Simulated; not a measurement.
The relaxed structure here is a generated cell of Zr: the first start was made by placing the elements on the sites of a structure type, and the end was not matched to a known phase here, so it may be hypothetical. Known forms of Zr include space group No. 194.

A relaxed structure of Zr. Method: r2SCAN (plane waves to 500 eV, PAW, scalar-relativistic).

```xyz
8
Lattice="4.1689 2.4069 3.1415 -4.1689 2.4069 3.1415 0.0000 -4.8139 3.1415" Properties=species:S:1:pos:R:3 pbc="T T T"
Zr    -1.3373     2.3163     4.7123
Zr    -3.0678     0.4998     3.1415
Zr    -1.3373    -2.3163     4.7123
Zr     1.1011    -2.9067     3.1415
Zr     1.9667     2.4069     3.1415
Zr     2.6746     0.0000     4.7123
Zr     0.0000     0.0000     2.9821
Zr     0.0000     0.0000     6.4425
```

Task: Find the space group and the Wyckoff positions (tolerance 0.01 Å).

Result: Space group R32, hexagonal axes (No. 155); a = b = 8.338 Å, c = 9.425 Å, α = β = 90.00°, γ = 120.00°

```json
[
 {"atom": "Zr", "site": "9e", "symmetry": ".2", "x": "0.6792", "y": "0.6792", "z": "0.5000"},
 {"atom": "Zr", "site": "9d", "symmetry": ".2", "x": "0.2641", "y": "0.2641", "z": "0.0000"},
 {"atom": "Zr", "site": "6c", "symmetry": "3.", "x": "0.0000", "y": "0.0000", "z": "0.3164"}
]
```

Task: Give the shortest distances between elements (the closest pairs, up to four, under 3.6 Å).

Result: Zr–Zr 2.96 Å.

The volume per atom is 23.64 Å³ and the density is 6.41 g/cm³. The band gap is no gap (metallic) and the density of states at the Fermi level comes out as about 0.96 states/eV/atom (0.05 eV Fermi–Dirac broadening, 8×8×8 k-mesh).

No spin polarisation in the result.

It was reached from a disturbed copy of a Pm-3n (No. 223) cell, against which it lies -0.08 eV/atom.
